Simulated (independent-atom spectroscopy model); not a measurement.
Model calculation of the angle-resolved photoelectron peak ratio of a uniform film on a substrate, with effective attenuation lengths from TPP-2M inelastic mean free paths (nominal band gaps) corrected for elastic scattering by the single-scattering albedo, Dirac-Hartree-Slater cross sections, magic-angle geometry in the dipole approximation. Angles are from the surface normal. Film GaN (5.46 g/cm³) on GaAs (5.32 g/cm³), photon energy 1486.7 eV, peaks N 1s (film) and As 3p3/2 (substrate).

Attenuation lengths: 1.77 nm for the film peak in the film, 2.13 nm for the substrate peak in the film and 2.33 nm in the substrate.

Question: The model is R = R∞·[1 − exp(−d/(L_f cos θ))]/exp(−d/(L_s cos θ)), with L_f and L_s the lengths of the film and substrate peaks in the film, and R∞ = 0.9006 the ratio of the two bulk signals. How thick is the film?

```csv
emission angle (°),film/substrate ratio
0,0.592
10,0.603
20,0.638
30,0.706
40,0.824
45,0.913
50,1.04
55,1.21
```

Answer: d = 0.96 nm. At normal emission 1 − exp(−d/L_f) = 0.419 and exp(−d/L_s) = 0.637, which gives R ≈ 0.592.
